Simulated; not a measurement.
## RaGaCu2 (space group R-3m, from a cell of BaGaCu2)

Computed with an electronic-structure code (plane waves, PAW, 600 eV cutoff): PBE, scalar-relativistic, no spin polarisation, Γ-centred 10×10×10 mesh, 0.05 eV Gaussian smearing. The datasets are the program's generated set soft_2.

```yaml
crystal:
  lattice:
    - [2.17809, 1.25752, 5.87011]
    - [-2.17809, 1.25752, 5.87011]
    - [0.00000, -2.51504, 5.87011]
  atoms:
    - { symbol: Ra, position: [0.00000, 0.00000, 0.00000] }
    - { symbol: Cu, position: [0.81565, 0.81565, 0.81565] }
    - { symbol: Cu, position: [0.18435, 0.18435, 0.18435] }
    - { symbol: Ga, position: [0.50000, 0.50000, 0.50000] }
```

The start was a prototype's sites filled with these elements, not a measured cell.

The cell above was scaled in volume, and shape and atoms were relaxed at each volume within its symmetry. Energies are counted from the cell above.

```json
{"V (Å³/atom)": "22.791", "ΔE (meV/atom)": "11.17", "P from the stress (GPa)": "2.85"}
{"V (Å³/atom)": "23.153", "ΔE (meV/atom)": "5.74", "P from the stress (GPa)": "1.98"}
{"V (Å³/atom)": "23.635", "ΔE (meV/atom)": "1.39", "P from the stress (GPa)": "0.93"}
{"V (Å³/atom)": "24.117", "ΔE (meV/atom)": "0.00", "P from the stress (GPa)": "0.00"}
{"V (Å³/atom)": "24.600", "ΔE (meV/atom)": "1.26", "P from the stress (GPa)": "-0.83"}
{"V (Å³/atom)": "25.082", "ΔE (meV/atom)": "4.90", "P from the stress (GPa)": "-1.58"}
{"V (Å³/atom)": "25.806", "ΔE (meV/atom)": "14.27", "P from the stress (GPa)": "-2.55"}
{"V (Å³/atom)": "26.529", "ΔE (meV/atom)": "27.72", "P from the stress (GPa)": "-3.38"}
```

**Question.** Do the energies and the pressures agree? Compare −ΔE/ΔV between neighbouring points (1 meV/Å³ = 0.1602 GPa) with the mean of their pressures.

**Answer.** 
```json
{"interval (Å³/atom)": "22.79 to 23.15", "−ΔE/ΔV (GPa)": "2.4", "mean P (GPa)": "2.4"}
{"interval (Å³/atom)": "23.15 to 23.63", "−ΔE/ΔV (GPa)": "1.4", "mean P (GPa)": "1.5"}
{"interval (Å³/atom)": "23.63 to 24.12", "−ΔE/ΔV (GPa)": "0.5", "mean P (GPa)": "0.5"}
{"interval (Å³/atom)": "24.12 to 24.60", "−ΔE/ΔV (GPa)": "-0.4", "mean P (GPa)": "-0.4"}
{"interval (Å³/atom)": "24.60 to 25.08", "−ΔE/ΔV (GPa)": "-1.2", "mean P (GPa)": "-1.2"}
{"interval (Å³/atom)": "25.08 to 25.81", "−ΔE/ΔV (GPa)": "-2.1", "mean P (GPa)": "-2.1"}
{"interval (Å³/atom)": "25.81 to 26.53", "−ΔE/ΔV (GPa)": "-3.0", "mean P (GPa)": "-3.0"}
```
They differ by 0.01 GPa at most.

**Question.** What do the two routes give for V0, B0 and B0′?

**Answer.** A third-order Birch–Murnaghan fit of the energies: V0 = 24.12 Å³/atom, B0 = 44 GPa, B0′ = 4.5. A polynomial of P in ln V, with B = −dP/d ln V at P = 0: V0 = 24.12 Å³/atom, B0 = 44 GPa, B0′ = 4.6.

B0·V0 = 44.0 GPa × 24.12 Å³ = 6.62 eV/atom sets the scale: near the minimum ΔE ≈ ½ B0 V0 x², with x = V/V0 − 1, and a pressure of 0.4 GPa squeezes the volume by about 1 %. At the ends of the curve: x = −5.5 % predicts 10.1 meV/atom and the run gives 11.2; x = +10.0 % predicts 33.0 meV/atom and the run gives 27.7. Compression costs more and expansion less than the parabola says, since the crystal stiffens as it shrinks; B0′ measures that.

These numbers lack spin–orbit coupling. The run is a metal.

Wall times with 4 atoms in the input, where recorded: PBE fixed-volume relaxation (7 runs), 98 s to 2.7 min each; PBE single point, 2.3 min. They ran on 2 threads (processor not recorded). The times give a sense of scale, and aren't a controlled comparison. The program was a development build.
